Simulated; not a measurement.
# A decomposition energy, worked out: LiGeH3

Computed with an electronic-structure code, DFT PBE, scalar-relativistic, plane waves, PAW. All cells share a 420 eV cutoff and Γ-centred k meshes spaced at most about 0.3 Å⁻¹ (about 0.25 or finer for metals, 2π included). No spin polarisation.

Energies over the elements count from the elements' standard structures at the same level (H₂ as a molecule), with no fitted energy shifts.

Temperature and zero-point effects are left out. With hydrogen, zero-point motion can shift formation energies by some tens of meV/atom.

A trial structure of LiGeH3 (reached from: ErRh3C type (Pm-3m); relaxed: space group Pm-3m (No. 221), a = 3.835 Å) has a formation energy of 0.242 eV/atom. At its composition the lowest mixture among the elements and 6 reference phases computed alike (others may be missing) consists of these:

```tsv
phase	source	ΔE_f (eV/atom)
Ge (solid)	element	-0.003
H2 (gas)	element	0.000
LiH (Fm-3m)	textbook type	-0.417
```

The lowest database cell of Ge (-0.003) lies slightly below the reference, hence the non-zero entry.

Problem. Write the balanced decomposition and find its energy per atom, per formula unit and per mole of formula units.

Solution. Balancing Li, Ge and H gives LiGeH3 → Ge + H2 + LiH. The left side holds 5 atoms, and the products take 1/5 (Ge), 2/5 (H2) and 2/5 (LiH) of them. The mixture therefore lies at 1/5 × (-0.003) + 2/5 × (0.000) + 2/5 × (-0.417) = -0.167 eV/atom. The reaction energy is -0.167 − (0.242) = -0.409 eV/atom. Times 5 atoms that is -2.045 eV per LiGeH3, and times 96.485 it is -197 kJ per mole of LiGeH3. Decomposition is downhill, so the trial structure is unstable against this mixture. Entropy of the gas would favour the products further at finite temperature.
